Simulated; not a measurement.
Property card for two-dimensional V2NS2

V$_{2}$NS$_{2}$:
```
CELL_PARAMETERS angstrom
      3.09244     0.00000     0.00000
      0.00000     5.29545     0.00000
      0.00000     0.00000    37.00000
ATOMIC_POSITIONS crystal
  S  0.75000 0.58221 0.42953
  V  0.25000 0.42049 0.47115
  N  0.25000 0.75000 0.50000
  V  0.75000 0.57951 0.52885
  S  0.25000 0.41779 0.57047
  S  0.25000 0.08221 0.42953
  V  0.75000 0.92049 0.47115
  N  0.75000 0.25000 0.50000
  V  0.25000 0.07951 0.52885
  S  0.75000 0.91779 0.57047
```
The run is spin-polarised; directions of the spins, atom by atom: 0 ↑ 0 ↑ 0 0 ↓ 0 ↓ 0.
Free-standing layer in the xy plane with vacuum along z and no interaction between images.

Method: DFT-r²SCAN+D4 with PAW potentials. Lattice and atoms are relaxed at this level; other levels are named.

### Structure

```yaml
In-plane lattice: a = 3.092 Å, b = 5.295 Å
distance_between_the_outermost_nuclei: 5.21 Å
```

### Electronic structure

```yaml
electronic_character: metallic
work_function: 5.63 eV
```

### Magnetism

```yaml
magnetic_order: antiferromagnetic
net_moment: 0.00 μB per atom
```

### Charges

```yaml
bader_charges: S -0.73, V +1.59, N -1.70 e
```

Space group C2/m (M2XT2 MXene (fcc sites)-type). The layer was typed in or built on a layer type; whether it exists free-standing was not checked. Symmetry was held in the r²SCAN+D4 relaxation, as lowered by the spin order; its stability against distortions is not shown here. The final state is antiferromagnetic, the lowest in energy of four starting orders tried (the other three, one of them ferromagnetic, lost their moments), not a proven ground state. Other orbital occupations within this spin state were not tried. No Hubbard U is applied. The compound may be a true metal, but semilocal functionals without U, or a wrong spin order, can also close a gap.

Potentials: the later of the program's two PAW sets.
